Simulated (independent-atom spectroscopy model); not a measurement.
Simulated ion backscattering from a thin film (Rutherford cross sections with L'Ecuyer screening, mean atomic weights, no energy loss or resonances); ideal resolution, and atoms about as light as the ion give no peak. Conditions: 1.5 MeV ⁴He ions, scattering angle 170°.

Q: Which composition gives this spectrum?

```
energy (keV)  relative intensity
         829                 3.3
        1144                15.6
        1370               100.0
```

In this model the signal per atom, relative to the largest, is 0.0327 for the peak at 829, 0.156 for the peak at 1144, 1.00 for the peak at 1370.

A. Lu₃AlNi₈
B. LuAlNi
C. LuAl₄Ni
D. LuAl₃Ni₂

A: B. Assignments: 829 Al, 1144 Ni, 1370 Lu. Intensity over signal per atom gives Al 3.3/0.0327 ≈ 100, Ni 15.6/0.156 ≈ 100, Lu 100.0/1.00 ≈ 100, in the ratio 1 : 1 : 1.
